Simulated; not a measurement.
ThZr3

Method: PBEsol, scalar-relativistic; no spin polarisation; PAW, 420 eV, Γ-centred 10×10×4 mesh, 0.05 eV Gaussian smearing; PAW files: the program's generated set soft_2.

```
Th Zr
1.0
     3.23345    0.00000    0.00000
     0.00000    3.23345    0.00000
     0.00000    0.00000    9.26302
Th Zr
1 3
Direct
  0.00000 0.00000 0.00000
  0.50000 0.50000 0.73661
  0.00000 0.00000 0.50000
  0.50000 0.50000 0.26339
```

The chain of runs began from a structure of the Materials Project database, expanded in volume; all values here are this work's own. Such entries can be computed or ordered models and not known phases.

Cell and atoms are those of this level's equilibrium.

The cell has space group P4/mmm (read at 0.01 Å). In it the stress is 0.01, 0.01, -0.03, 0.00, 0.00, 0.00 GPa and the largest force component 0.009 eV/Å. Each change below starts from this cell, without further relaxation. Stress is in GPa, positive in compression, in the order xx, yy, zz, yz, xz, xy; energies are counted from the cell above and are free energies with the smearing's entropy, which match forces and stress in a metal.

Question: One atom was moved along a Cartesian axis, and these forces appeared. Which atom, and about how far?
```
atom  Fx (eV/Å)     Fy      Fz
 Th1      0.056  0.000  -0.001
 Zr2     -0.027  0.000  -0.009
 Zr3      0.064  0.000  -0.001
 Zr4     -0.093  0.000   0.010
```

Answer: Atom 4 (Zr) is moved by 0.05 Å along x; the energy changes by 2.3 meV per cell.

Question: A single strain component, atoms carried along, gave the stress 0.00, 0.02, -0.03, 0.99, 0.00, 0.00. Which component, and about how large?

Answer: An engineering strain of -2 % in yz; the energy changes by 5.9 meV per cell.

No spin–orbit coupling, a notable omission for heavy elements.

Timing: 3 timed runs behind this (PBEsol single point; inputs of 4 atoms) needed 5.1 to 8.7 s of wall time each, on 4 threads (processor not recorded). The program was a development build.
